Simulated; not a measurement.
Input and command of a plane-wave DFT calculation:

```yaml
crystal:
  lattice:
    - [5.178582765, 0.0, 0.0]
    - [0.0, 5.178582765, 0.0]
    - [0.0, 0.0, 5.178582765]
  atoms:
    - { symbol: Ga, position: [0.0, 0.0, 0.0] }
    - { symbol: Ga, position: [0.5, 0.5, 0.5] }
    - { symbol: Ag, position: [0.0, 0.5, 0.25] }
    - { symbol: Ag, position: [0.0, 0.5, 0.75] }
    - { symbol: Ag, position: [0.25, 0.0, 0.5] }
    - { symbol: Ag, position: [0.75, 0.0, 0.5] }
    - { symbol: Ag, position: [0.5, 0.75, 0.0] }
    - { symbol: Ag, position: [0.5, 0.25, 0.0] }
basis:
  ecutwfc: 420
kpoints:
  mp_grid: { grid: [4, 4, 4] }
hamiltonian:
  xc: pbe
scf:
  occupations: { method: gaussian, width: 0.1 }
  lower_state_search: "off"
output:
  forces: true
  stress: true
  eigenvalues: true
```

```bash
dft run input.yaml --threads 1 --pin off --max-ram 2560MiB --backend cpu --events-out ev --progress --plain --runs-dir out
```

Processor: Intel(R) Xeon(R) Platinum 8375C CPU @ 2.90GHz (Ice Lake), 1 thread, on a host shared with other jobs.

Q: Estimate time, memory and problem size.

A: About 6.5 s on 1 thread of Intel(R) Xeon(R) Platinum 8375C CPU @ 2.90GHz (Ice Lake), with other jobs on the host, peak memory 0.49 GiB. It solves 84 bands at 10 k points (the mesh reduced by the symmetry that the task leaves, which can be less than the crystal's) with about 2721 plane waves, in 7 SCF iterations.
